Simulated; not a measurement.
The relaxed structure here is a generated cell of Zr3Si: the first start was made by placing the elements on the sites of a structure type, and the end was not matched to a known phase here, so it may be hypothetical.

One stationary structure of Zr₃Si. Space group Cmcm (No. 63). Calculation: r2SCAN (plane waves to 500 eV, PAW, scalar-relativistic).

Space group Cmcm (No. 63); a = 5.838 Å, b = 11.055 Å, c = 4.926 Å, α = 90.00°, β = 90.00°, γ = 90.00°

```
atom  site  symmetry       x       y       z
----  ----  --------  ------  ------  ------
Zr      4c       m2m  0.0000  0.1920  0.2500
Zr      8g       ..m  0.2493  0.4268  0.2500
Si      4c       m2m  0.0000  0.6627  0.2500
```
(The calculation used a cell of 8 atoms; values per cell refer to that cell.)

| Item | Value |
|---|---|
| Volume per atom | 19.87 Å³ |
| Band gap | no gap (metallic) |
| Density of states at the Fermi level | about 0.57 states/eV/atom (0.05 eV Fermi–Dirac broadening, 9×9×10 k-mesh) |
| Shortest distances | Zr–Zr 2.91 Å; Si–Zr 2.94 Å |
| k-mesh | 9×9×10 |

Band energies at high-symmetry points (eV from the Fermi level; labels of this space group; no spin-orbit coupling), from −5 eV up to 1.5 eV:

| point | energies |
|---|---|
| Γ | -3.89 -3.44 -3.11 -2.91 -2.79 -2.63 -2.42 -2.34 -1.87 -1.87 -1.49 -1.37 -0.32 -0.21 0.00 0.37 0.93 1.29 |
| Y | -4.76 -3.85 -3.71 -3.20 -3.08 -2.55 -1.94 -1.41 -1.35 -1.30 -1.30 -0.87 -0.40 -0.23 0.17 0.18 1.24 1.47 1.50 |
| C0 | -4.93 -4.00 -3.64 -3.12 -3.09 -3.08 -1.80 -1.62 -0.88 -0.83 -0.75 -0.72 -0.49 0.14 0.14 0.39 1.11 1.40 |
| Σ0 | -4.93 -4.00 -3.64 -3.12 -3.09 -3.08 -1.80 -1.62 -0.88 -0.83 -0.75 -0.72 -0.49 0.14 0.14 0.39 1.11 1.40 |
| Z | -4.27 -4.27 -2.91 -2.91 -2.45 -2.45 -1.66 -1.66 -1.46 -1.46 -1.16 -1.16 -0.79 -0.79 -0.17 -0.17 0.47 0.47 |
| A0 | -4.47 -4.47 -3.42 -3.42 -2.54 -2.54 -2.01 -2.01 -0.86 -0.86 -0.72 -0.72 -0.43 -0.43 0.59 0.59 0.76 0.76 1.44 1.44 |
| E0 | -4.47 -4.47 -3.42 -3.42 -2.54 -2.54 -2.01 -2.01 -0.86 -0.86 -0.72 -0.72 -0.43 -0.43 0.59 0.59 0.76 0.76 1.44 1.44 |
| T | -4.52 -4.52 -2.87 -2.87 -2.79 -2.79 -2.25 -2.25 -0.87 -0.87 -0.67 -0.67 -0.66 -0.66 0.59 0.59 0.81 0.81 |

No spin polarisation in the result.

It was reached from a disturbed copy of a P6₃/mmc (No. 194) cell (AFLOW prototype A3B_hP8_194_h_c (D0_19, as in Ni3Sn)), against which it lies -0.02 eV/atom.
